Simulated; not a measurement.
Bi:
```yaml
crystal:
  lattice:
    - [6.74489, 0.00000, 0.00000]
    - [0.00000, 6.74489, 0.00000]
    - [0.00000, 0.00000, 30.00000]
  atoms:
    - { symbol: Bi, position: [0.72292, 0.50000, 0.53484] }
    - { symbol: Bi, position: [0.27708, 0.50000, 0.53484] }
    - { symbol: Bi, position: [0.50000, 0.72292, 0.46516] }
    - { symbol: Bi, position: [0.50000, 0.27708, 0.46516] }
```
Free-standing layer in the xy plane with vacuum along z and no interaction between images.

Relaxed with r²SCAN+D4.

Tabulate the total density of states from r²SCAN+D4 in a plane-wave PAW code.

States/eV per cell of 4 atoms, means over 0.25 eV bins, energy of the bin centre from the valence-band maximum.

```tsv
E (eV)	total
-7.85	0.00
-7.60	0.00
-7.35	0.00
-7.10	0.00
-6.85	0.00
-6.60	0.00
-6.35	0.00
-6.10	0.00
-5.85	0.00
-5.60	0.00
-5.35	0.00
-5.10	0.00
-4.85	0.00
-4.60	0.00
-4.35	0.00
-4.10	0.00
-3.85	0.00
-3.60	0.00
-3.35	0.73
-3.10	1.83
-2.85	2.41
-2.60	1.28
-2.35	1.11
-2.10	2.02
-1.85	4.35
-1.60	6.68
-1.35	9.82
-1.10	1.76
-0.85	5.28
-0.60	5.69
-0.35	4.19
-0.10	0.85
0.15	0.00
0.40	0.00
0.65	0.00
0.90	0.00
1.15	0.00
1.40	0.00
1.65	1.43
1.90	1.74
2.15	8.73
2.40	3.04
2.65	10.01
2.90	6.04
3.15	5.65
3.40	1.68
3.65	2.71
3.90	1.14
4.15	1.36
4.40	1.55
```

Space group P-4m2. The layer was typed in or built on a layer type; whether it exists free-standing was not checked. The r²SCAN+D4 relaxation kept the symmetry of its start; its stability against distortions is not shown here. Scalar-relativistic: spin–orbit coupling is off unless named, which matters more the heavier the elements.

Potentials: the later of the program's two PAW sets.
